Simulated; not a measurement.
PaS (antiNiAs structure)

Level of theory: DFT, PBEsol, scalar-relativistic, collinear spin; plane waves to 420 eV with PAW datasets, 10×10×6 k-mesh, Gaussian smearing of 0.05 eV. The datasets are the program's generated set soft_2.

```
Pa S
1.0
     3.61575    0.00000    0.00000
    -1.80788    3.13133    0.00000
     0.00000    0.00000    7.10013
Pa S
2 2
Direct
  0.33333 0.66667 0.25000
  0.66667 0.33333 0.75000
  0.00000 0.00000 0.00000
  0.00000 0.00000 0.50000
```

This is a trial structure: such lanthanide and actinide compounds mostly take the rock-salt structure.

Magnetic state: non-magnetic, site spin moments none.

The cell has space group P6_3/mmc (read at 0.01 Å). In it the stress is 0.03, 0.03, 0.16, 0.00, 0.00, 0.00 GPa, so the shape isn't fully relaxed, and the largest force component 0.000 eV/Å. Each change below starts from this cell, without further relaxation. Stress is in GPa, positive in compression, in the order xx, yy, zz, yz, xz, xy; energies are counted from the cell above and are free energies with the smearing's entropy, which match forces and stress in a metal.

Question: What happens when atom 3 (S) is moved by 0.02 Å along x?

Answer: The energy changes by 1.9 meV per cell, and the force on it along the shift is -0.188 eV/Å (−F/u = 9.39 eV/Å²). Stress: 0.03, 0.03, 0.18, -0.01, 0.00, 0.00.
```
atom  Fx (eV/Å)      Fy      Fz
 Pa1      0.088  -0.001   0.002
 Pa2      0.088   0.001  -0.002
  S3     -0.188   0.000   0.000
  S4      0.013   0.000   0.000
```
In a harmonic crystal the energy would rise by −½F·u = ½ × 9.39 × 0.02² eV = 1.9 meV, which matches.

For elements this heavy, spin–orbit coupling would shift levels and gaps; it isn't included here. The run wasn't fully tested for a lower electronic state. The starting moments died out; a magnetic state reached from other starts isn't excluded.

Cost: of two timed runs behind this (inputs of 4 atoms), the shorter took 20 s of wall time and the longer 37 s, on 4 threads of Arm Neoverse V2 (where recorded). Among them: PBEsol single point, 37 s. Some hosts were shared, so the times are rough. The program was a development build.
